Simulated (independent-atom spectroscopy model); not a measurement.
**K₂LiAlH₆: neutron scattering length density**

Material: K₂LiAlH₆, density 1.633 g/cm³ (from a DFT-relaxed cell). Calculated from tabulated bound coherent scattering lengths (real part) and cross sections, with absorption scaled as 1/v; nuclear scattering only.

Wavelength 1 Å, hydrogen as deuterium at the same cell volume (the density given is that of the natural compound).

* Scattering length density: 4.07 × 10⁻⁶ Å⁻²
* Critical q: 0.0143 Å⁻¹
* Absorption coefficient: 0.347 cm⁻¹
* Incoherent coefficient: 0.115 cm⁻¹
* N × coherent cross section (no crystal structure): 0.324 cm⁻¹
* 1/e length, absorption and incoherent: 21.7 mm
* X-ray scattering length density at Cu Kα (rₑNΣf₁, Henke): 14.3 × 10⁻⁶ Å⁻²
